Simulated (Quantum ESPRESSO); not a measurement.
Field gradients of LiMgVO4 from a PBE PAW density (pw.x of a modified build of Quantum ESPRESSO, JTH datasets) with the all-electron reconstruction of Petrilli and co-workers, 22.5 Ha, k-mesh 5×5×4 through Γ:

```yaml
crystal:
  lattice:
    - [2.85696, -4.35716, 0.00000]
    - [2.85696, 4.35716, 0.00000]
    - [0.00000, 0.00000, 6.32334]
  atoms:
    - { symbol: Li, position: [0.83730, 0.16270, 0.75000] }
    - { symbol: Li, position: [0.16270, 0.83730, 0.25000] }
    - { symbol: Mg, position: [0.50000, 0.50000, 0.50000] }
    - { symbol: Mg, position: [0.50000, 0.50000, 0.00000] }
    - { symbol: V, position: [0.14581, 0.85419, 0.75000] }
    - { symbol: V, position: [0.85419, 0.14581, 0.25000] }
    - { symbol: O, position: [0.26007, 0.73993, 0.97055] }
    - { symbol: O, position: [0.73993, 0.26007, 0.02945] }
    - { symbol: O, position: [0.73993, 0.26007, 0.47055] }
    - { symbol: O, position: [0.26007, 0.73993, 0.52945] }
    - { symbol: O, position: [0.73439, 0.77409, 0.25000] }
    - { symbol: O, position: [0.26561, 0.22591, 0.75000] }
    - { symbol: O, position: [0.77409, 0.73439, 0.75000] }
    - { symbol: O, position: [0.22591, 0.26561, 0.25000] }
```
The geometry is a computed Materials Project entry, not a measured one. It is LiMgVO4 in Cmcm; whether this form has been observed was not checked. Stability against distortions was not tested. Forces on the atoms reach 0.53 eV/Å at this level. The run has no spin polarisation.

Vzz is the sum of three terms, each taken along its main axis: the smooth valence density, the ions (nucleus and frozen core) with the augmentation charges of all other spheres, and the all-electron minus smooth density in the atom's own sphere. The split hangs on the datasets.  Cores are frozen. Against all-electron runs on small test molecules, this scheme's |Vzz| missed by −2 to +6 % on O. Mg, V had no test against all-electron runs.

```json
[
 {"site": "Mg (atoms 3, 4)", "smooth valence density": "-0.023", "ions and other spheres": "0.019", "own sphere": "[?]", "Vzz (a.u.)": "[?]"},
 {"site": "V (atoms 5, 6)", "smooth valence density": "0.065", "ions and other spheres": "-0.073", "own sphere": "[?]", "Vzz (a.u.)": "[?]"},
 {"site": "O1 (atoms 7, 8, 9, 10)", "smooth valence density": "-0.402", "ions and other spheres": "0.467", "own sphere": "[?]", "Vzz (a.u.)": "[?]"},
 {"site": "O2 (atoms 11, 12, 13, 14)", "smooth valence density": "-0.338", "ions and other spheres": "0.418", "own sphere": "[?]", "Vzz (a.u.)": "[?]"}
]
```

What belongs in the gaps?


- Mg (atoms 3, 4), own sphere: -0.048
- Mg (atoms 3, 4), Vzz (a.u.): -0.052
- V (atoms 5, 6), own sphere: 0.167
- V (atoms 5, 6), Vzz (a.u.): 0.159
- O1 (atoms 7, 8, 9, 10), own sphere: 0.106
- O1 (atoms 7, 8, 9, 10), Vzz (a.u.): 0.172
- O2 (atoms 11, 12, 13, 14), own sphere: 0.184
- O2 (atoms 11, 12, 13, 14), Vzz (a.u.): 0.263
